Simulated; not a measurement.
SrSnO3:
```yaml
crystal:
  lattice:
    - [4.05867, 0.00000, 0.00000]
    - [0.00000, 4.05867, 0.00000]
    - [0.00000, 0.00000, 4.05867]
  atoms:
    - { symbol: Sr, position: [0.00000, 0.00000, 0.00000] }
    - { symbol: Sn, position: [0.50000, 0.50000, 0.50000] }
    - { symbol: O, position: [0.00000, 0.50000, 0.50000] }
    - { symbol: O, position: [0.50000, 0.50000, 0.00000] }
    - { symbol: O, position: [0.50000, 0.00000, 0.50000] }
```

Relaxed with PBEsol.

**Question.** Decompose the optical modes at the zone centre into irreducible representations, and say which are infrared and Raman allowed.

**Answer.** Point group m-3m: Γ_opt = 3T1u + T2u. Infrared: T1u. Raman: none.

**Question.** Assign frequencies (DFPT, DFT-PBEsol with PAW potentials; without the LO–TO term).

**Answer.** T1u 57, T2u 146, T1u 216, T1u 690 cm⁻¹.

Space group Pm-3m (cubic perovskite). The cell is a constructed one: a structure type filled with these elements; the Crystallography Open Database files this formula in space group No. 221, but the cells were not matched. Whether it is the stable phase at ambient conditions was not checked. The cell was relaxed with PBEsol under the symmetry of its start. At this level the phase is dynamically unstable (imaginary phonons). Scalar-relativistic: spin–orbit coupling is off unless named, which matters more the heavier the elements.

Potentials: the later of the program's two PAW sets.
